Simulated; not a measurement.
The relaxed structure here is a generated cell of Cr: the first start was made by placing the elements on the sites of a structure type, and the end was not matched to a known phase here, so it may be hypothetical. Known forms of Cr include space group No. 229.

One stationary structure of Cr. The numbers are results of PBE (plane waves to 420 eV, PAW, scalar-relativistic), not measurements.

```
CELL_PARAMETERS angstrom
      1.20320    -2.27725     0.00000
      1.20320     2.27725     0.00000
      0.00000     0.00000     2.24779
ATOMIC_POSITIONS crystal
  Cr 0.00000 0.00000 0.00000
```

Q: Determine the symmetry and give the standard cell with its independent sites.

A: Space group Cmmm (No. 65); a = 2.4064 Å, b = 4.5545 Å, c = 2.2478 Å, α = β = γ = 90.00°

| atom | site | symmetry | x | y | z |
|---|---|---|---|---|---|
| Cr | 2a | mmm | 0.0000 | 0.0000 | 0.0000 |

Q: Give the shortest distances between elements (the closest pairs, up to four, under 3.6 Å).

A: Cr–Cr 2.25 Å.

```yaml
volume_per_atom: 12.32 Å³
density: 7.01 g/cm³
band_gap: no gap (metallic)
Density of states at the Fermi level: about 1.3 states/eV/atom (0.05 eV Fermi–Dirac broadening, 22×22×20 k-mesh)
```

No spin polarisation in the result. A magnetic state may lie lower.

The run could not lose the symmetry of its start, so the end can be a saddle point.

It was reached from a disturbed copy of a Pm-3m (No. 221) cell (simple cubic type), against which it lies -0.28 eV/atom.
